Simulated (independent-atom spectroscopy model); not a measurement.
**CsPH₂O₄: calculated X-ray and electron spectroscopy data**

Density 3.253 g/cm³ (from a cell in the Crystallography Open Database); formula mass 230 g/mol; mass fractions Cs 57.8 %, P 13.5 %, H 0.9 %, O 27.8 %.

**Electron mean free paths.** Calculated: TPP-2M for λ, Dirac partial waves of free atoms for elastic scattering, and the effective attenuation length L = λ(1 − 0.738 ω), ω being the single-scattering albedo. The TPP-2M gap parameter is set to 0, which shortens the paths if the solid is an insulator. Both formulas are extrapolated above 2 keV.

TPP-2M valence count per formula unit: 32; free-electron plasmon energy 19.4 eV.

```csv
energy (eV),inelastic λ (nm),elastic (nm),transport (nm),albedo,attenuation length (nm)
108,0.537,0.491,1.13,0.322,0.409
200,0.722,0.664,1.97,0.269,0.579
700,1.67,1.31,7.43,0.184,1.45
1000,2.19,1.63,11.6,0.159,1.94
3000,5.28,3.38,52.3,0.092,4.92
6080,9.51,5.58,151,0.059,9.10
8000,12.0,6.81,230,0.050,11.6
10000,14.5,8.00,324,0.043,14.1
```

**X-ray optical constants.** Calculated from Henke scattering factors for independent atoms, n = 1 − δ + iβ; rough below about 100 eV and near edges. The attenuation length counts photoabsorption alone, and no critical angle is given where β exceeds 0.3 δ.

```
hν (eV)          δ          β  attenuation length (μm)  critical angle (°)
    277  4.551e-03  1.274e-03                    0.280                5.47
    449  1.749e-03  4.062e-04                    0.541                3.39
 1253.6  3.413e-04  1.114e-04                    0.706                   –
   1870  1.631e-04  3.097e-05                     1.70                1.03
   2450  9.673e-05  1.529e-05                     2.63               0.797
 2984.3  6.575e-05  7.644e-06                     4.33               0.657
   4120  3.393e-05  2.409e-06                     9.94               0.472
 6930.3  1.254e-05  1.370e-06                     10.4               0.287
 9251.7  7.161e-06  4.797e-07                     22.2               0.217
```

The total electron density is 0.886 per Å³.

**X-ray fluorescence.** Simulated primary fluorescence of a thick homogeneous sample (Sherman equation, xraylib cascade cross sections); no secondary enhancement or detector response. Only a fixed set of main lines is modelled (Kα, Kβ; from Sc Lℓ, Lη, Lα, Lβ1-4,6,15, Lγ1-3; from Gd Mα and Mβ, which are rough), and Siegbahn partners within 80 eV are merged at their weighted mean. Lines under 1 keV or 0.3 % are left out.

Conditions: 20.216 keV photons, incidence 45°, take-off 45° from the surface.

| energy (keV) | assignment | relative intensity | depth (μm) |
| --- | --- | --- | --- |
| 2.010 | P Kα1,2 | 1.5 | 1.4 |
| 3.795 | Cs Lℓ | 2.8 | 5.5 |
| 4.142 | Cs Lη | 1.5 | 6.8 |
| 4.285 | Cs Lα1,2 | 100.0 | 7.4 |
| 4.620 | Cs Lβ1 | 71.1 | 8.9 |
| 4.690 | Cs Lβ3,4 | 49.3 | 9.2 |
| 4.781 | Cs Lβ6 | 1.1 | 9.7 |
| 4.935 | Cs Lβ2,15 | 21.4 | 10 |
| 5.281 | Cs Lγ1 | 6.7 | 5.4 |
| 5.549 | Cs Lγ2,3 | 5.6 | 4.7 |

The depth is the 1/e sampling depth of each line in this geometry.
